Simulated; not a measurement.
A starting guess for MoSe:

```xyz
2
Lattice="3.0760 0.0000 0.0000 0.0000 3.0760 0.0000 0.0000 0.0000 3.0760" Properties=species:S:1:pos:R:3 pbc="T T T"
Mo     0.0000     0.0000     0.0000
Se     1.5380     1.5380     1.5380
```

Question: What pressure does plane-wave PAW PBEsol find here?

Answer: 6.8 GPa.

Question: Cell and atoms are relaxed under the start's symmetry. What changes?

Answer: The volume grows by 3.1 % and the energy changes by -9 meV/atom; space group Pm-3m. Structure at the end of this first relaxation, on a coarse k-mesh:
```xyz
2
Lattice="3.1075 0.0000 0.0000 0.0000 3.1075 0.0000 0.0000 0.0000 3.1075" Properties=species:S:1:pos:R:3 pbc="T T T"
Mo     0.0000     0.0000     0.0000
Se     1.5538     1.5538     1.5538
```

The cell is a constructed one: a structure type filled with these elements; neither database checked (COD, Materials Project) lists it. Whether it is the stable phase at ambient conditions was not checked. Symmetry was held in the PBEsol relaxation; whether a distortion lowers the energy is not shown. No spin polarisation was allowed.

Potentials: the earlier of the program's two PAW sets. The files were generated under PBE; for other functionals the program regenerates the frozen cores, and for LDA and PBEsol the local potential too.
